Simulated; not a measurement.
InP: computed property card

InP:
```
InP
1.0
    3.85453     0.00000     0.00000
   -1.92727     3.33812     0.00000
    0.00000     0.00000     6.55113
In P
2 2
Direct
  0.00000   0.00000   0.00000
  0.00000   0.00000   0.50000
  0.33333   0.66667   0.25000
  0.66667   0.33333   0.75000
```

Space group P6_3/mmc (No. 194), NiAs type; conventional cell a = 3.8545 Å, b = 3.8545 Å, c = 6.5511 Å, α = 90.00°, β = 90.00°, γ = 120.00°.

Method: plane-wave PAW r²SCAN. Structure relaxed to zero pressure with the same functional. Other levels are named where they apply.

**Cell and energy**

```json
{
 "volume_per_atom": "21.07 Å³",
 "density": "5.74 g/cm³",
 "Formation energy from the elements (no fitted shifts)": "-0.038 eV/atom"
}
```

**Electronic structure**

```json
{
 "electronic_character": "metallic (no gap)",
 "Density of states at the Fermi level": "0.31 states/eV per atom (mean over ±0.08 eV)",
 "Gap with spin–orbit coupling": "none (metallic)"
}
```

**Mechanics**

```json
{
 "Bulk modulus (Birch–Murnaghan fit)": "82.0 GPa",
 "Pressure derivative B′": "4.8",
 "Elastic constants (relaxed ions, GPa)": "C11 = 120, C12 = 69.8, C13 = 48.4, C33 = 174, C44 = 15.7",
 "mechanical_stability": "stable (all eigenvalues of C positive)",
 "hill_bulk_and_shear_moduli": "82.6 and 24.9 GPa",
 "Young's modulus": "67.9 GPa",
 "Poisson's ratio": "0.36",
 "debye_temperature_from_the_elastic_constants": "253 K"
}
```

**Charges**

```json
{
 "bader_charges": "In +1.00, P -1.00 e"
}
```

The start of the workflow was typed in or built on a structure type; neither database checked (COD, Materials Project) lists it. It is not the phase usual at ambient conditions (space group No. 216). The cell was relaxed with r²SCAN under the symmetry of its start; whether a distortion lowers the energy is not shown. As this level gives no gap, shear constants depend on the k-mesh and smearing (Fermi–Dirac, 0.1 eV here). The references are the lowest solids computed at this level, not always the standard phases. Spin–orbit coupling is left out wherever it is not named.

Potentials: the later of the program's two PAW sets.
